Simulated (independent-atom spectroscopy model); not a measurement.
**Microprobe k-ratios of ErCuTe₂**

Material: ErCuTe₂, density 7.164 g/cm³ (from a DFT-relaxed cell). Simulated microprobe data: single-scattering Monte Carlo (8000 tracks, Dirac elastic cross sections, Joy-Luo stopping), k-ratios against notional pure-element standards, absorption on the way out, no fluorescence or Coster-Kronig feeding. H to Be give no line.

Beam 15 keV at normal incidence, take-off angle 40°.

```tsv
line	mass share (%)	k-ratio	k / mass fraction	escaping fraction	mean depth (nm)
Er Lα	34.4	0.321	0.93	0.95	170
Cu Kα	13.1	0.152	1.16	0.97	160
Te Lα	52.5	0.495	0.94	0.88	220
```

Run: 0.42 s of CPU time on 1 thread of Intel(R) Xeon(R) Processor @ 2.60GHz (shared host), peak memory 0.87 GiB. The time includes the standards where they had not yet been cached.
